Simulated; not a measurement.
A sound run on ZnCo (P-6m2), volume scaled by 0.8, no spin polarisation (DFT, LDA, PAW with the program's default frozen-core files, scalar-relativistic):

```yaml
crystal:
  lattice:
    - [2.4203321863, 0.0, 0.0]
    - [-1.2101660931, 2.0960691589, 0.0]
    - [0.0, 0.0, 3.872647446]
  atoms:
    - { symbol: Zn, position: [0.6666666667, 0.3333333333, 0.0] }
    - { symbol: Co, position: [0.0, 0.0, 0.5] }
kpoints:
  mp_grid: { grid: [14, 14, 8] }
scf:
  occupations: { method: fermi_dirac, width: 0.1 }
  lower_state_search: "off"
hamiltonian:
  xc: lda
  pseudopotentials: { kind: paw }
output:
  forces: true
  stress: true
  eigenvalues: true
```

It converged in 6 iterations. The run has no spin polarisation. Pressure 29.13 GPa.

A copy of this input with one fault was run (output keys and an iteration cap apart), and the program printed:

```
Engine: dft
Pseudopotentials: kind: paw
Pseudopotential: Zn, paw, valence charge 12, recommended cutoff 420 eV (normal), Zn.paw
Pseudopotential: Co, paw, valence charge 17, recommended cutoff 420 eV (normal), Co.paw
Functional definition: SPW92
  exchange = slater_x
  correlation = pw_c
Crystal: 2 atoms, lattice volume = 2.911 Å³
Basis set: ecut = 420 eV, 55 PW (Γ)
Bands: 19, of which v1, the nominal top of the filled ones, is band 15 counted from 1 (14 counted from 0)
Symmetry: 12 space group operations
Space group: P-6m2 (ITA 187), of the structure as read, at distance tolerance 1.4e-5 Å
k-points: 120 of 1568 (time reversal used)
Non-local potential: Zn, projectors of the file, l = 0: 2, l = 1: 2, l = 2: 3, l = 3: 1
Non-local potential: Co, projectors of the file, l = 0: 3, l = 1: 2, l = 2: 3, l = 3: 1
PAW form: soft (Blöchl's): semilocal exchange-correlation on the pseudo side does not see the compensation charge
PAW frozen core: Zn, regenerated for the run's functional, and the local potential with it (the file was generated under x = pbe(κ = 0.804, μ = 0.2195149727645171), c = pbe(β = 0.06672455060314922))
PAW frozen core: Co, regenerated for the run's functional, and the local potential with it (the file was generated under x = pbe(κ = 0.804, μ = 0.2195149727645171), c = pbe(β = 0.06672455060314922))
PAW one-centre angular grid: Zn, 590 points (default); XC on 64 Gauss nodes
PAW one-centre angular grid: Co, 590 points (default); XC on 64 Gauss nodes
Initial density: superposition of atomic densities (neutral atoms: chi_scale 0, normalization atom), corrected by the library's trained network
Initial wavefunctions: pseudopotential atomic-orbital guess
Functional: x = slater, c = lda
SCF iter   1: F=—  HF=-7966.801594 eV  |F-HF|=—  |Δ(HF+E_count)|=         —  Δρ=5.81e0  dr2=3.00e2  ethr=1.77e-3  ⟨swp⟩=1.0  Hψ=6817  notcnv=0
preconditioner: auto → none  [metal: Δε(μ)=0.195 eV  Ē_g=63.053 eV  σ=0.100 eV  W_gap=0.45  n_scr=2 (ndim 8)  ℏωp=114.4 eV  f_vac=0.000  D(μ)=0.26/eV (n_scr^D=2)  sad-step TF]
SCF iter   2: F=—  HF=-8002.619714 eV  |F-HF|=—  |Δ(HF+E_count)|=    3.58e1  Δρ=3.55e0  dr2=8.97e1  ethr=1.77e-3  ⟨swp⟩=10.4  Hψ=19715  notcnv=0  defer=23
SCF iter   3: F=—  HF=-8035.485379 eV  |F-HF|=—  |Δ(HF+E_count)|=    3.29e1  Δρ=2.21e0  dr2=9.65e1  ethr=1.77e-3  ⟨swp⟩=10.6  Hψ=17727  notcnv=0  defer=7
SCF iter   4: F=—  HF=-8001.281423 eV  |F-HF|=—  |Δ(HF+E_count)|=    3.42e1  Δρ=6.77e-1  dr2=7.22e0  ethr=1.77e-3  ⟨swp⟩=11.5  Hψ=18380  notcnv=0  defer=31
SCF iter   5: F=—  HF=-8000.699864 eV  |F-HF|=—  |Δ(HF+E_count)|=   5.82e-1  Δρ=2.78e-1  dr2=1.24e0  ethr=1.77e-3  ⟨swp⟩=7.1  Hψ=10813  notcnv=0  defer=41
SCF iter   6: F=—  HF=-8001.025915 eV  |F-HF|=—  |Δ(HF+E_count)|=   3.26e-1  Δρ=7.21e-2  dr2=7.34e-2  ethr=1.77e-3  ⟨swp⟩=5.4  Hψ=8668  notcnv=0  defer=37
SCF iter   7: F=—  HF=-8001.041865 eV  |F-HF|=—  |Δ(HF+E_count)|=   1.59e-2  Δρ=3.06e-3  dr2=8.21e-5  ethr=2.53e-4  ⟨swp⟩=4.6  Hψ=8121  notcnv=0  defer=33
SCF iter   8: F=—  HF=-8001.042901 eV  |F-HF|=—  |Δ(HF+E_count)|=   1.04e-3  Δρ=9.88e-4  dr2=1.54e-5  ethr=2.83e-7  ⟨swp⟩=11.9  Hψ=15917  notcnv=0  defer=33
SCF iter   9: F=—  HF=-8001.042905 eV  |F-HF|=—  |Δ(HF+E_count)|=   3.79e-6  Δρ=3.57e-4  dr2=2.62e-6  ethr=5.32e-8  ⟨swp⟩=5.4  Hψ=6500  notcnv=0  defer=32
SCF iter  10: F=-8001.042904 eV  HF=-8001.042904 eV  |F-HF|=6.41e-8  |Δ(HF+E_count)|=   2.28e-7  Δρ=6.14e-5  dr2=7.37e-8  ethr=3.45e-10  ⟨swp⟩=39.4  Hψ=60959  notcnv=0
Error: refused after 10 iterations: one_centre_occupation = 2.73e0 (threshold 2.00e0); read on the Co atom at site 1 (counted from 0), in its partial waves of l = 1. The loop had accepted its state. The figure is how many electrons the atom's PAW partial-wave expansion lays in one spin orbital inside its sphere. Of a state that the partial waves describe, at an atom whose sphere does not reach far …
```

**Question.** What kind of fault is it?

**Answer.** It is a lattice far too small:
```diff
-    - [2.4203321863, 0.0, 0.0]
-    - [-1.2101660931, 2.0960691589, 0.0]
-    - [0.0, 0.0, 3.872647446]
+    - [1.28078413, 0.0, 0.0]
+    - [-0.64039206, 1.10919159, 0.0]
+    - [0.0, 0.0, 2.04931596]
+  max_iter: 50
```

Timing: two timed runs behind this (inputs of 2 atoms; 1 unconverged or failed) lasted 3.3 s of wall time each, on one thread of Intel Xeon 6975P-C (Granite Rapids). Launch command: `dft run input.yaml --threads 1 --pin off --max-ram 3072MiB --backend cpu --events-out ev --progress --plain --runs-dir out`. The hosts were shared, and the program was a development build.
